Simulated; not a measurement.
A run. Input:

Input:
```yaml
crystal:
  lattice:
    - [5.0688473566, 0.0, 0.0]
    - [0.0, 6.8721875221, 0.0]
    - [-4.9538892626, 0.0, 7.3172044614]
  atoms:
    - { symbol: Ge, position: [0.0, 0.0, 0.0] }
    - { symbol: Ge, position: [0.0, 0.5, 0.5] }
    - { symbol: Se, position: [0.6890016698, 0.1727450653, 0.2032008838] }
    - { symbol: Se, position: [0.3109983302, 0.8272549347, 0.7967991162] }
    - { symbol: Se, position: [0.3109983302, 0.6727450653, 0.2967991162] }
    - { symbol: Se, position: [0.6890016698, 0.3272549347, 0.7032008838] }
    - { symbol: O, position: [0.7163298787, 0.1607533172, 0.0172352412] }
    - { symbol: O, position: [0.2836701213, 0.8392466828, 0.9827647588] }
    - { symbol: O, position: [0.2836701213, 0.6607533172, 0.4827647588] }
    - { symbol: O, position: [0.7163298787, 0.3392466828, 0.5172352412] }
    - { symbol: O, position: [0.8044583017, 0.4111186493, 0.2580580306] }
    - { symbol: O, position: [0.1955416983, 0.5888813507, 0.7419419694] }
    - { symbol: O, position: [0.1955416983, 0.9111186493, 0.2419419694] }
    - { symbol: O, position: [0.8044583017, 0.0888813507, 0.7580580306] }
    - { symbol: O, position: [0.287899154, 0.2130182422, 0.0865667868] }
    - { symbol: O, position: [0.712100846, 0.7869817578, 0.9134332132] }
    - { symbol: O, position: [0.712100846, 0.7130182422, 0.4134332132] }
    - { symbol: O, position: [0.287899154, 0.2869817578, 0.5865667868] }
kpoints:
  mp_grid: { grid: [7, 4, 4] }
hamiltonian:
  xc: r2scan
  pseudopotentials: { kind: paw }
scf:
  occupations: { method: gaussian, width: 0.01 }
relax:
  f_tol: 0.01
  max_steps: 60
  cell: { stress_tol: 0.015 }
output: { eigenvalues: true }
```

Output (shortened):

```
Pseudopotential: Ge, paw, valence charge 14
Pseudopotential: Se, paw, valence charge 16
Pseudopotential: O, paw, valence charge 6
Functional definition: r2SCAN
Crystal: 18 atoms, lattice volume = 254.888 Å³
Basis set: ecut = 500 eV, 6483 PW (Γ), exchange–correlation on 160×216×288 points (64 copies of the dense FFT grid, shifted against one another)
Bands: 100, of which v1, the nominal top of the filled ones, is band 82 counted from 1 (81 counted from 0)
Symmetry: 4 space group operations
Space group: P21/c (ITA 14), of the structure as read, at distance tolerance 6.3e-5 Å
k-points: 45 of 112
SCF 1 converged in 9 iterations: F = -37330.339897 eV  dr2 = 2.41e-8
relax step   1: F+E_penalty+E_count = -37330.33989725 eV  Δ(F+E_penalty+E_count) = +0.000e0 eV  max|allowed force component| = 1.446e-2 eV/Å  Δτ_max = 0.0000 Å  P = +0.020 GPa  Ω = 254.888 Å³  (9 SCF iters, dr2 threshold 1.00e-7 eV, accepted)
Crystal: 18 atoms, lattice volume = 254.834 Å³
SCF 2 converged in 6 iterations: F = -37330.339985 eV  dr2 = 8.51e-9
relax step   2: F+E_penalty+E_count = -37330.33998478 eV  Δ(F+E_penalty+E_count) = -8.752e-5 eV  max|allowed force component| = 3.035e-3 eV/Å  Δτ_max = 0.0017 Å  P = +0.015 GPa  Ω = 254.834 Å³  energy of the carried Pulay correction = +2.608e-5 eV  (6 SCF …
Crystal: 18 atoms, lattice volume = 254.841 Å³
SCF 3 converged in 6 iterations: F = -37330.339997 eV  dr2 = 1.26e-9
relax step   3: F+E_penalty+E_count = -37330.33999741 eV  Δ(F+E_penalty+E_count) = -1.263e-5 eV  max|allowed force component| = 1.738e-3 eV/Å  Δτ_max = 0.0007 Å  P = +0.008 GPa  Ω = 254.841 Å³  energy of the carried Pulay correction = +2.282e-5 eV  (6 SCF …
Crystal: 18 atoms, lattice volume = 254.861 Å³
Basis set: ecut = 500 eV, 6487 PW (Γ), exchange–correlation on 160×216×288 points (64 copies of the dense FFT grid, shifted against one another)
SCF 4 converged in 7 iterations: F = -37330.340002 eV  dr2 = 7.71e-10
relax step   4: F+E_penalty+E_count = -37330.34000205 eV  Δ(F+E_penalty+E_count) = -4.644e-6 eV  max|allowed force component| = 9.639e-4 eV/Å  Δτ_max = 0.0020 Å  P = -0.003 GPa  Ω = 254.861 Å³  energy of the carried Pulay correction = +1.318e-5 eV  (7 SCF …
Crystal: 18 atoms, lattice volume = 254.861 Å³
SCF 5 converged in 5 iterations: F = -37330.340002 eV  dr2 = 7.09e-12
relax step   5: F+E_penalty+E_count = -37330.34000203 eV  Δ(F+E_penalty+E_count) = +2.407e-8 eV  max|allowed force component| = 9.659e-4 eV/Å  Δτ_max = 0.0000 Å  P = -0.003 GPa  Ω = 254.861 Å³  stress off target by 4.08e-3 GPa  SCF on the basis re-selected at …
SCF converged after 5 iterations
Stability not checked: this state was not tested for a lower state beside it, because too few of the mixer's solves of this state at the end of the SCF gave a …
Free energy (F): -37330.340002 eV
Harris-Foulkes:  -37330.340002 eV  (|F-HF|=2.18e-11)
Internal energy: -37330.340002 eV  (E = F + TS)
E sigma→0 (E₀):  -37330.340002 eV
Fermi energy:    6.473598 eV
--- Per-component energies (eV) ---
  E_band       = -2556.399689
  E_kinetic    = 2805.148579
  E_local      = -22888.432138  (includes V_loc(G=0)·N_el)
  E_nonlocal   = -921.630246
  E_hartree    = 10242.893713
  E_xc         = -1399.187317
  E_vxc        = -1816.033346  (∫ρ·V_xc dr)
  E_paw        = -13727.499982  (= ΣΔE_a)
  E_vpaw       = -334.371556  (= ΣTr[D̂ρ^β])
  E_aug_tail   = 0.011268  (compensation charges beyond the density's cutoff)
  E_vtau       = 113.120415  (kinetic-family band-sum trace: ∫τ·v_τ [+ j·A + Jᵃ·Aᵃ] dr)
  E_ewald      = -11432.029975
  E_core_change = -9.613904  (= ΣΔE_core)
  E_smearing   =  0.000000  (= −TS)
  E_closure    = 0.000000  (closes the sum)
  Σ components = -37330.340002   (vs F -37330.340002, Δ=0.00e0)
--- Forces (eV/Å), atoms counted from 1 ---
  atom   1  Ge     0.00000000     0.00000000     0.00000000
  atom   2  Ge     0.00000000     0.00000000     0.00000000
  atom   3  Se    -0.00050468     0.00073239    -0.00056588
  atom   4  Se     0.00050468    -0.00073239     0.00056588
  atom   5  Se     0.00050468     0.00073239     0.00056588
  atom   6  Se    -0.00050468    -0.00073239    -0.00056588
  atom   7  O      0.00057827    -0.00069090     0.00025701
  atom   8  O     -0.00057827     0.00069090    -0.00025701
  atom   9  O     -0.00057827    -0.00069090    -0.00025701
  atom  10  O      0.00057827     0.00069090     0.00025701
  atom  11  O     -0.00002292    -0.00048942     0.00026765
  atom  12  O      0.00002292     0.00048942    -0.00026765
  atom  13  O      0.00002292    -0.00048942    -0.00026765
  atom  14  O     -0.00002292     0.00048942     0.00026765
  atom  15  O      0.00096587    -0.00054254     0.00068402
  atom  16  O     -0.00096587     0.00054254    -0.00068402
  atom  17  O     -0.00096587    -0.00054254    -0.00068402
  atom  18  O      0.00096587     0.00054254     0.00068402
  max |Σ_I F_I| component: 4.34e-19 eV/Å
--- Stress (GPa, compression-positive) ---
       -0.003026       0.000000      -0.000497
        0.000000      -0.004075       0.000000
       -0.000497       0.000000      -0.001626
  P = ⅓ Tr σ = -0.0029 GPa (-0.029 kbar)
--- Band table (eV; the first three rows and the last of 45) ---
  k-point 0: bands = ["-45.5325", "-45.5325", "-45.5324", "-45.5324", "-45.5295", "-45.5295", "-45.5294", "-45.5294", "-45.4061", "-45.4061", "-45.4061", "-45.4061", "-45.4011", "-45.4011", "-45.4010", "-45.4010", "-45.3417", "-45.3417", "-45.3417", …
  k-point 1: bands = ["-45.5325", "-45.5325", "-45.5324", "-45.5324", "-45.5295", "-45.5295", "-45.5294", "-45.5294", "-45.4061", "-45.4061", "-45.4061", "-45.4061", "-45.4011", "-45.4011", "-45.4010", "-45.4010", "-45.3417", "-45.3417", "-45.3417", …
  k-point 2: bands = ["-45.5325", "-45.5325", "-45.5324", "-45.5324", "-45.5295", "-45.5295", "-45.5294", "-45.5294", "-45.4061", "-45.4061", "-45.4061", "-45.4061", "-45.4011", "-45.4011", "-45.4010", "-45.4010", "-45.3417", "-45.3417", "-45.3417", …
  k-point 44: bands = ["-45.5325", "-45.5325", "-45.5324", "-45.5324", "-45.5295", "-45.5295", "-45.5294", "-45.5294", "-45.4061", "-45.4061", "-45.4061", "-45.4061", "-45.4011", "-45.4011", "-45.4010", "-45.4010", "-45.3417", "-45.3417", "-45.3417", …
--- Relaxed structure (4 steps of the walk, 4 accepted, 1 SCFs on fresh bases) ---
  F+E_penalty+E_count = -37330.34000203 eV   max|allowed force component| = 9.659e-4 eV/Å   (the final SCF, on the basis selected at the relaxed cell)
  cell:  # Å, volume = 254.8610 Å³
    - [5.067518063576025, 0.0, 0.00037627172349454966]
    - [1.1327331139274824e-19, 6.878510039691764, -1.1645538658208886e-18]
    - [-4.952046944827299, -1.3216202489185716e-18, 7.311252412939446]
  atoms:
    - { symbol: Ge, position: [0.0, 0.0, 0.0] }
    - { symbol: Ge, position: [0.0, 0.49999999999999994, 0.4999999999999999] }
    - { symbol: Se, position: [0.6893883880745201, 0.17271635992194082, 0.20358614603866287] }
    - { symbol: Se, position: [0.3106116119254798, 0.827283640078059, 0.7964138539613368] }
    - { symbol: Se, position: [0.31061161192548004, 0.6727163599219408, 0.296413853961337] }
    - { symbol: Se, position: [0.68938838807452, 0.3272836400780591, 0.7035861460386627] }
    - { symbol: O, position: [0.7160057575205738, 0.1604100220738366, 0.017232652267405755] }
    - { symbol: O, position: [0.2839942424794262, 0.8395899779261634, 0.982767347732594] }
    - { symbol: O, position: [0.2839942424794263, 0.6604100220738365, 0.4827673477325942] }
    - { symbol: O, position: [0.7160057575205737, 0.3395899779261633, 0.5172326522674054] }
    - { symbol: O, position: [0.804724285426033, 0.4109821515971006, 0.25797430473713606] }
    - { symbol: O, position: [0.19527571457396664, 0.5890178484028992, 0.7420256952628634] }
    - { symbol: O, position: [0.1952757145739668, 0.9109821515971005, 0.2420256952628638] }
    - { symbol: O, position: [0.8047242854260329, 0.08901784840289928, 0.7579743047371359] }
    - { symbol: O, position: [0.28811869411649016, 0.21283279062041616, 0.08709783547702139] }
    - { symbol: O, position: [0.7118813058835098, 0.7871672093795836, 0.9129021645229782] }
    - { symbol: O, position: [0.7118813058835097, 0.7128327906204162, 0.41290216452297834] }
    - { symbol: O, position: [0.2881186941164901, 0.28716720937958384, 0.5870978354770212] }
```

Cost: around 12 core-minutes (rough) on shared cores.

Space group P2_1/c. The workflow started from a Materials Project entry (that database holds measured and hypothetical structures alike); the Crystallography Open Database copy checked does not list it. Its standing as an ambient phase is unchecked. The cell was relaxed with r²SCAN under the symmetry of its start; its stability against distortions is not shown here. Spin–orbit coupling is left out wherever it is not named.

Potentials: the later of the program's two PAW sets.

The program is a plane-wave DFT code.
